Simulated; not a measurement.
## Which arrangement of a defect in chalcopyrite ZnSnP2 is lowest?

Calculated with an electronic-structure code (density functional theory, PAW, plane waves); no spin–orbit coupling unless a column names it. Supercell Zn16Si2Sn14P32, charge 0, a = 11.244 Å, b = 11.244 Å, c = 11.281 Å, α = 90.00°, β = 90.00°, γ = 90.00°, the single k point (¼, ¼, ¼) without its symmetry partners. All starts hold the same atoms, so total energies compare directly. Each was relaxed with PBEsol in a fixed cell; other functionals are single points on PBEsol atoms.

Starts (places in fractions of the cell):
- start 1: Si started on a Sn site and Si started on a Sn site, 7.95 Å apart on the ideal sites at (0.500, 0.500, 0.500; 0.000, 0.000, 0.500)
- start 2: Si started on a Sn site and Si started on a Sn site, 5.62 Å apart on the ideal sites at (0.500, 0.500, 0.500; 0.000, 0.500, 0.500)
- start 3: Si started on a Sn site and Si started on a Sn site, 3.98 Å apart on the ideal sites at (0.500, 0.500, 0.500; 0.250, 0.500, 0.250)
- start 4: Si started on a Sn site and Si started on a Sn site, 6.89 Å apart on the ideal sites at (0.500, 0.500, 0.500; 0.250, 0.000, 0.250)

Q: Which start is likely to end lowest, and by about how much?

A: PBEsol: start 2, by 0.05 eV over the next; HSE06: start 2, by 0.05 eV over the next.

| start | PBEsol energy above the lowest (eV) | HSE06 energy above the lowest (eV) | moment (μB; PBEsol, HSE06) | nearest atoms at the end (Å) |
| --- | --- | --- | --- | --- |
| start 1 | 0.17 | 0.17 | 0 (no spin) | P 2.30, P 2.31, P 2.31, P 2.31 |
| start 2 | 0.00 | 0.00 | 0 (no spin) | P 2.29, P 2.29, P 2.30, P 2.30 |
| start 3 | 0.12 | 0.13 | 0 (no spin) | P 2.29, P 2.30, P 2.31, P 2.33 |
| start 4 | 0.05 | 0.05 | 0 (no spin) | P 2.30, P 2.30, P 2.30, P 2.31 |

The functionals agree on the lowest. The two lowest structures lie within 0.05 eV by HSE06, inside the errors of such a cell. In start 2 the two lie half a cell apart, so each meets a partner on both sides. By HSE06, against the pair started farthest apart (start 1), the nearest (start 3) lies 0.04 eV lower, and the lowest (start 2) binds by 0.17 eV; the far pair isn't yet free of its partner and images.

Nearest atoms count from the first placed atom, else from the first vacant site. Each end is a point of small forces, not tested as a minimum, and a lower structure may exist that no start reached.

Time and hardware: 8 timed runs behind this (inputs of 64 atoms) took 8.8 to 56 s of wall time each (median 34 s), on one NVIDIA H100 GPU, with 4 threads of AMD EPYC 7R13. Among them: PBEsol relaxation (3 runs), 8.8 to 16 s each; HSE06 single point (4 runs), 51 to 56 s each. Launch command: `dft run in.yaml --threads 4 --pin off --max-ram 61750MiB --runs-dir r --events-out ev --progress --plain --backend cuda --devices 0, --max-vram 37GiB`. Each time covers all that its run computed. The hosts were shared, so the times are rough. The program was a development build.
